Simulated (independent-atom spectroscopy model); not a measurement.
## X-ray reflectivity of TiO₂ / AlAs / WO₃ / GaAs

Model calculation of the specular X-ray reflectivity by Parratt recursion with Névot-Croce roughness and Henke factors; no beam divergence or background; θ is the grazing angle of incidence, not 2θ. Photon energy 8047.8 eV; layers from the top.

```csv
layer,density (g/cm³),thickness (nm),roughness of its top (nm)
TiO₂,4.12,48.6,0.81
AlAs,3.43,9.76,0.3
WO₃,6.63,6.37,0.24
GaAs,5.32,substrate,0.92
```

(θ (°), log₁₀ R): (0.070, -0.01), (0.090, -0.01), (0.110, -0.02), (0.130, -0.02), (0.150, -0.03), (0.170, -0.03), (0.190, -0.04), (0.210, -0.05), (0.230, -0.06), (0.250, -0.08), (0.270, -0.12), (0.290, -0.29), (0.310, -0.95), (0.330, -0.71), (0.350, -1.36), (0.370, -0.88), (0.390, -2.42), (0.410, -1.24), (0.430, -1.42), (0.450, -2.67), (0.470, -1.58), (0.490, -1.94), (0.510, -2.53), (0.530, -1.89), (0.550, -2.31), (0.570, -2.78), (0.590, -2.08), (0.610, -2.34), (0.630, -3.88), (0.650, -2.39), (0.670, -2.33), (0.690, -3.10), (0.710, -3.20), (0.730, -2.56), (0.750, -2.71), (0.770, -3.84), (0.790, -3.22), (0.810, -2.82), (0.830, -3.11), (0.850, -4.39), (0.870, -3.29), (0.890, -3.15), (0.910, -3.76), (0.930, -3.87), (0.950, -3.35), (0.970, -3.67), (0.990, -4.63), (1.010, -3.47), (1.030, -3.43), (1.050, -4.36)

The reflectivity stays below one half from 0.31° on. Away from its ends the grid shows 12 minima deeper than 0.02 in log₁₀ R, and log₁₀ R is -4.4 at 1.05°. Above the critical angle this step would barely resolve the fastest fringes.
